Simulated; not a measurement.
Te:
```
Te
1.0
    2.24418     1.29568     1.83336
   -2.24418     1.29568     1.83336
    0.00000    -2.59136     1.83336
Te
1
Direct
  0.50000   0.50000   0.50000
```

Relaxed with r²SCAN+D4. Special points in fractions of this cell's reciprocal vectors: Γ (0.000, 0.000, 0.000); T (0.500, 0.500, 0.500); H2 (0.500, 0.500, 0.500); H0 (0.500, -0.500, 0.500); L (0.500, 0.000, 0.000); S0 (0.500, -0.500, 0.000); S2 (0.500, 0.000, 0.500); F (0.500, 0.000, 0.500).

Question: List the band energies nearest the Fermi level at these points for DFT-r²SCAN+D4 with PAW potentials.

Answer: In eV from the Fermi level; about four levels below and three above (degenerate sets whole), none deeper than 8.9 eV; … stands for higher levels left out; points with the same levels are listed once.

| k | below | above |
|---|---|---|
| Γ | – | 1.18 1.18 1.18 |
| T | -8.45 -3.39 -3.38 -3.38 | 4.69 4.69 4.69 |
| L | -6.53 | 2.68 2.68 8.27 |
| S0 | -4.89 -4.89 | 2.25 4.15 11.87 |

Space group Pm-3m. The start of the workflow was typed in or built on a structure type; neither database checked (COD, Materials Project) lists it. It is not the phase usual at ambient conditions (space group No. 152). The cell was relaxed with r²SCAN+D4 under the symmetry of its start; whether a distortion lowers the energy is not shown. Point labels and valley counts follow the cell and symmetry of the run, lower than the named group. Spin–orbit coupling is left out wherever it is not named.

Potentials: the earlier of the program's two PAW sets. The files were generated under PBE; for other functionals the program regenerates the frozen cores, and for LDA and PBEsol the local potential too.
